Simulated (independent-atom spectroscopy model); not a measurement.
Sr₂ReNiO₆: X-ray fluorescence

Material: Sr₂ReNiO₆, density 7.04 g/cm³ (from a cell in the Crystallography Open Database). Calculated with the Sherman equation for a thick sample under monochromatic light: primary fluorescence only, ideal detector. Only a fixed set of main lines is modelled (Kα, Kβ; from Sc Lℓ, Lη, Lα, Lβ1-4,6,15, Lγ1-3; from Gd Mα and Mβ, which are rough), and Siegbahn partners within 80 eV are merged at their weighted mean. Lines under 1 keV or 0.3 % are left out.

Conditions: 20.216 keV photons, incidence 45°, take-off 45° from the surface.

```tsv
energy (keV)	assignment	relative intensity	depth (μm)
1.806	Sr Lα1,2	0.35	0.80
1.837	Re Mα1,2	0.38	0.83
7.472	Ni Kα1,2	7.6	5.5
7.604	Re Lℓ	0.49	5.7
8.265	Ni Kβ1,3	1.2	6.7
8.646	Re Lα1,2	10.6	5.9
9.845	Re Lβ4	1.1	7.5
10.010	Re Lβ1	8.9	7.7
10.159	Re Lβ3	1.5	7.8
10.274	Re Lβ2,15	2.6	8.0
11.685	Re Lγ1	1.6	7.1
12.050	Re Lγ2,3	0.57	6.5
14.142	Sr Kα1,2	100.0	7.9
15.832	Sr Kβ1,3	18.7	9.4
16.085	Sr Kβ2	2.5	9.6
```

The depth is the 1/e sampling depth of each line in this geometry.

No peak is listed for O: its lines are not excited, lie outside the range or fall under the cut.
